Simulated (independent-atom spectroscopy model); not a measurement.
# Li₈Ag₅: X-ray fluorescence

Material: Li₈Ag₅, density 4.649 g/cm³ (from a DFT-relaxed cell). Calculated with the Sherman equation for a thick sample under monochromatic light: primary fluorescence only, ideal detector. Only a fixed set of main lines is modelled (Kα, Kβ; from Sc Lℓ, Lη, Lα, Lβ1-4,6,15, Lγ1-3; from Gd Mα and Mβ, which are rough), and Siegbahn partners within 80 eV are merged at their weighted mean. Lines under 1 keV or 0.3 % are left out.

Input settings:

```yaml
task: "xrf"
elements: ["Li", "Ag"]
counts: [8, 5]
density: 4.649   # g/cm^3
photon_energy: 22.163   # keV
incidence_angle: 30   # deg
take_off_angle: 60   # deg
```

Conditions: 22.163 keV photons, incidence 30°, take-off 60° from the surface.

```
energy (keV)  assignment  relative intensity  depth (μm)
       2.634       Ag Lℓ                 2.8         2.8
       2.806       Ag Lη                0.94         3.3
       2.984    Ag Lα1,2               100.0         3.8
       3.151      Ag Lβ1                42.0         4.3
       3.223    Ag Lβ3,4                28.1         4.5
       3.256      Ag Lβ6                0.87         4.6
       3.348   Ag Lβ2,15                12.0         5.0
       3.520      Ag Lγ1                 1.6         1.8
       3.747    Ag Lγ2,3                 1.7         1.5
```

The depth is the 1/e sampling depth of each line in this geometry.

No peak is listed for Li: its lines are not excited, lie outside the range or fall under the cut.
